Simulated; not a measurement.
A relaxed cell of Ti2H is given with its symmetry left out. The cell was found from a structure generator's guess, not taken from experiment.

All numbers below come from DFT PBE, scalar-relativistic, plane waves, PAW. Cutoff 420 eV, Γ-centred mesh, Gaussian smearing, no spin polarisation.

```
Ti H
1.0
     2.77983    0.00000    0.00000
     0.00000    2.77983    0.00000
     0.00000    0.00000    4.70430
Ti H
2 1
Direct
  0.00000 0.00000 0.31254
  0.50000 0.50000 0.83249
  0.50000 0.50000 0.25300
```

Energies over the elements count from the elements' standard structures at the same level (H₂ as a molecule), with no fitted energy shifts.

Question: What space group does it have?

Answer: P4mm (No. 99). Conventional cell: a = 2.780 Å, c = 4.704 Å. Ti on its first site has 4 H at 1.99 Å, 4 Ti at 2.78 Å and 8 Ti at 2.99–3.14 Å; Ti on its second site has 1 H at 1.98 Å, 1 H at 2.73 Å, 4 Ti at 2.78 Å and 8 Ti at 2.99–3.14 Å; around H lie 5 Ti at 1.98–1.99 Å.

Question: How far does it lie from the elements in energy?

Answer: −0.19 eV/atom. It lies below the elements, which doesn't yet make it stable against other compounds or structures.

Question: Is it a metal?

Answer: Yes, bands cross the Fermi level on the 16×16×10 mesh.

The last run used a 16×16×10 mesh (in the run's order of axes) for its 3-atom cell and Gaussian smearing of 0.10 eV. The cell is a metal run without spin, though a test with spin on the coarse mesh kept 0.5 μB a cell, so a magnetic state probably lies lower. With hydrogen, zero-point motion can shift formation energies by some tens of meV/atom. A structure relaxed within its symmetry needn't be a true minimum.

Wall-clock times with 3 atoms in the input, where recorded: PBE single point (2 runs), 2 to 6.1 s each; PBE cell relaxation, 23 s. They ran on one thread of Intel Xeon Platinum 8488C (Sapphire Rapids). Launch command: `dft run input.yaml --threads 1 --pin off --max-ram 3072MiB --backend cpu --events-out ev --progress --plain --runs-dir out`. This isn't a like-for-like benchmark. The hosts were shared, and the program was a development build.
